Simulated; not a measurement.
A decomposition energy, worked out: LiRuPb

The calculation used DFT PBE, scalar-relativistic, plane waves, PAW. All cells share a 420 eV cutoff and Γ-centred k meshes spaced at most about 0.3 Å⁻¹ (about 0.25 or finer for metals, 2π included). No spin polarisation.

Energies over the elements count from the elements' standard structures at the same level, with no fitted energy shifts.

All energies are static (0 K, no zero-point motion). Spin–orbit coupling, which can matter for Pb, is left out.

A trial structure of LiRuPb (reached from: ordered superstructure of omega; relaxed: space group P-6m2 (No. 187), a = 4.392 Å, c = 3.015 Å) has a formation energy of 0.291 eV/atom. At its composition the lowest mixture among the elements and 5 reference phases computed alike (known compounds that weren't computed, and may change it: Li10Pb3) consists of these:

```
       phase   source  ΔE_f (eV/atom)
  Ru (solid)  element           0.000
LiPb (Pm-3m)      COD          -0.280
```

Question: Write the balanced decomposition and find its energy per atom, per formula unit and per mole of formula units.

Answer: Balancing Li, Ru and Pb gives LiRuPb → Ru + LiPb. The left side holds 3 atoms, and the products take 1/3 (Ru) and 2/3 (LiPb) of them. The mixture therefore lies at 1/3 × (0.000) + 2/3 × (-0.280) = -0.187 eV/atom. The reaction energy is -0.187 − (0.291) = -0.478 eV/atom. Times 3 atoms that is -1.434 eV per LiRuPb, and times 96.485 it is -138 kJ per mole of LiRuPb. Decomposition is downhill, so the trial structure is unstable against this mixture.
